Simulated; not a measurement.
# BiSb and its competing phases

Theory: DFT PBE+D3(BJ), scalar-relativistic, plane waves, PAW. All cells share a 420 eV cutoff and Γ-centred k meshes spaced at most about 0.3 Å⁻¹ (about 0.25 or finer for metals, 2π included). No spin polarisation.

The zero of energy is the elements' standard structures at the same level; no fitted shifts are applied.

Temperature and zero-point effects are left out. These runs have no spin–orbit coupling, which can matter for Bi and Sb.

The competitors are the elements and 2 reference phases of this chemical system (from databases or known types: Bi3Sb, BiSb), relaxed at the same level; other known phases may be missing.

The candidate was reached from: sheets of the AgSb type stacked in turn.

```yaml
crystal:
  lattice:
    - [5.27751, 0.00000, 0.00000]
    - [-2.63875, 4.57046, 0.00000]
    - [0.00000, 0.00000, 3.25550]
  atoms:
    - { symbol: Sb, position: [0.00000, 0.00000, 0.00000] }
    - { symbol: Bi, position: [0.33333, 0.66667, 0.00000] }
```

Q: Is it stable, and against what?

A: Not the lowest form: another structure of the same formula lies lower. Its formation energy is 0.240 eV/atom. The lowest competing phase at this composition is this:

```json
{"phase": "BiSb", "space group": "R3m (No. 160)", "source": "Materials Project", "share of atoms": "1.0000", "ΔE_f (eV/atom)": "-0.004"}
```

The candidate lies 0.24 eV/atom above this phase. The candidate matches no cell in the subsets of the Crystallography Open Database and the Materials Project at hand. A phase this far over the hull is unlikely to be made.
